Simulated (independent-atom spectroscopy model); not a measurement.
# KZnPO₄: electron backscattering and penetration

Material: KZnPO₄, density 3.292 g/cm³ (from a DFT-relaxed cell). Monte Carlo simulation with 6000 electron tracks, free-atom Dirac elastic cross sections and the Joy-Luo stopping power; no straggling, secondaries or channelling.

Beam tilt 60° from the normal.

```
beam (keV)  backscatter coefficient  mean exit energy / beam energy  depth holding 99 % of tracks (nm)  median deposition depth (nm)  radius holding 90 % of exits (nm)
         7                     0.42                            0.72                                400                           100                                280
        10                     0.41                            0.73                                730                           190                                510
        30                     0.41                            0.74                               4800                          1300                               3300
```

Run: 1.2 s of CPU time on 1 thread of Intel(R) Xeon(R) Processor @ 2.60GHz (shared host), peak memory 0.87 GiB.
